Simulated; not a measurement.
InI (space group Cmcm)

```yaml
crystal:
  lattice:
    - [2.43565, -6.52063, 0.00000]
    - [2.43565, 6.52063, 0.00000]
    - [0.00000, 0.00000, 4.93259]
  atoms:
    - { symbol: In, position: [0.39417, 0.60583, 0.75000] }
    - { symbol: In, position: [0.60583, 0.39417, 0.25000] }
    - { symbol: I, position: [0.14370, 0.85630, 0.75000] }
    - { symbol: I, position: [0.85630, 0.14370, 0.25000] }
```

Scan: atom 3 (I, nearest neighbour In at 3.266 Å; its periodic images, 4.9 Å or more away, move with it) is displaced along Cartesian [110], direction (0.707, 0.707, 0.000) in Cartesian axes, by s. The other atoms stay.

Method: PBE (plane waves to 420 eV, PAW, scalar-relativistic). k mesh 6×6×6 (Γ-centred), Fermi-Dirac smearing 0.05 eV. Energies are smeared free energies. InI was relaxed with its symmetry unable to fall. Spin-orbit coupling is left out, though I is heavy. ΔE is measured from the undisplaced structure.

| s (Å) | ΔE (meV/cell) |
|---|---|
| -0.650 | withheld |
| -0.520 | 181 |
| -0.390 | 95 |
| -0.260 | 39 |
| -0.130 | 9 |
| 0.000 | 0 |
| 0.130 | 8 |
| 0.260 | 32 |
| 0.390 | 70 |
| 0.520 | 126 |
| 0.650 | 201 |

Q: Fit a polynomial form (powers 2, 3, 4) to the given rows and predict ΔE at s = -0.650.

A: Least squares on the 10 given rows: ΔE = (506.6)·s² + (-197.0)·s³ + (229.2)·s⁴, in meV/cell with s in Å; root-mean-square residual 0.4 meV/cell. At -0.650 the fit gives 309 meV/cell; the calculation gives 303 meV/cell, so the extrapolation is off by 6 (+2.0 %). The quadratic term alone would give 214 meV/cell.

(A displaced cell: forces are minus the slopes of the energy, force constants its curvatures, and phonons follow from these.)
